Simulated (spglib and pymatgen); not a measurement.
Space group R-3c, hexagonal axes (No. 167); a = 4.4074 Å, b = 4.4074 Å, c = 11.7106 Å, α = 90.00°, β = 90.00°, γ = 120.00°

| atom | site | symmetry | x | y | z |
|---|---|---|---|---|---|
| Al | 6b | -3. | 0.0000 | 0.0000 | 0.0000 |
| H | 18e | .2 | 0.3674 | 0.3674 | 0.7500 |

Problem. Decompose the zone-centre vibrations into irreducible representations and say which are IR or Raman active.

Solution. Point group -3m, 8 atoms in the primitive cell, 24 modes. Γ = A1g + 2A2g + 3Eg + 2A1u + 3A2u + 5Eu. Acoustic: A2u + Eu. IR active: 2A2u + 4Eu. Raman active: A1g + 3Eg. Silent: 2A2g + 2A1u. (Labels as in phonopy's character tables, standard setting.)

Structure: Materials Project mp-23933, relaxed with DFT. Analysis: spglib and pymatgen, 0.01 Å.
